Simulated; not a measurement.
IrO2 (rutile), map of one atom of the cell

IrO2 (rutile)

```
IrO2
1.0
    4.52926     0.00000     0.00000
    0.00000     4.52926     0.00000
    0.00000     0.00000     3.17980
Ir O
2 4
Direct
  0.00000   0.00000   0.00000
  0.50000   0.50000   0.50000
  0.30843   0.30843   0.00000
  0.80843   0.19157   0.50000
  0.19157   0.80843   0.50000
  0.69157   0.69157   0.00000
```

In this cell atom 1 (Ir, nearest neighbour O at 1.976 Å; its periodic images, 3.2 Å or more away, move with it) is moved by u·(1.000, 0.000, 0.000) + v·(0.000, 1.000, 0.000); the rest is frozen.

Computed with PBE (plane waves to 420 eV, PAW, scalar-relativistic). k mesh 8×8×12 (Γ-centred), Fermi-Dirac smearing 0.05 eV. Energies are smeared free energies. Points where atoms come too close for the PAW data are left out (x in tables, blank in figures). With partly filled bands, energies and forces of such displacements shift with the k mesh and the smearing. Fu and Fv are the components of the force on the atom. IrO2 is run without spin polarisation and with no Hubbard U. IrO2 was relaxed with its symmetry unable to fall. Spin-orbit coupling is left out, though Ir is heavy. ΔE is measured from the undisplaced structure. Axes are in Å.

ΔE (meV/cell), with u across and v down:

```
v \ u   -0.300  -0.200  -0.100  0.000  0.100  0.200  0.300
------  ------  ------  ------  -----  -----  -----  -----
-0.300       x    2565    1771   1519   1733   2317   3087
-0.200    2565    1479     863    686    910   1481   2317
-0.100    1771     863     331    173    375    910   1733
0.000     1519     686     173      0    173    686   1519
0.100     1733     910     375    173    331    863   1771
0.200     2317    1481     910    686    863   1479   2565
0.300     3087    2317    1733   1519   1771   2565      x
```

Fu (eV/Å), with u across and v down:

| v \ u | -0.300 | -0.200 | -0.100 | 0.000 | 0.100 | 0.200 | 0.300 |
|---|---|---|---|---|---|---|---|
| -0.300 | x | 10.87 | 5.12 | 0.05 | -4.19 | -7.20 | -7.93 |
| -0.200 | 13.26 | 8.47 | 3.91 | -0.31 | -4.09 | -7.21 | -9.23 |
| -0.100 | 10.95 | 7.20 | 3.44 | -0.25 | -3.74 | -6.88 | -9.47 |
| 0.000 | 9.83 | 6.77 | 3.45 | 0.00 | -3.45 | -6.77 | -9.83 |
| 0.100 | 9.47 | 6.88 | 3.74 | 0.25 | -3.44 | -7.20 | -10.95 |
| 0.200 | 9.23 | 7.21 | 4.09 | 0.31 | -3.91 | -8.47 | -13.26 |
| 0.300 | 7.93 | 7.20 | 4.19 | -0.05 | -5.12 | -10.87 | x |

Read from the data:

| Property | Value |
|---|---|
| Principal force constants in the plane (five-point differences of the forces) | 31.9 and 37.6 eV/Å² |
| Softest direction at the centre | 45° from u towards v |
| Centre of the map | a minimum |
| Lowest place on the grid | u = 0.000 Å, v = 0.000 Å (0 meV/cell) |

The 49 points together took about 28 core-minutes (a rough figure).

(For displaced atoms, the force is minus the slope of the energy, and its curvature is a force constant, which sets phonon frequencies.)
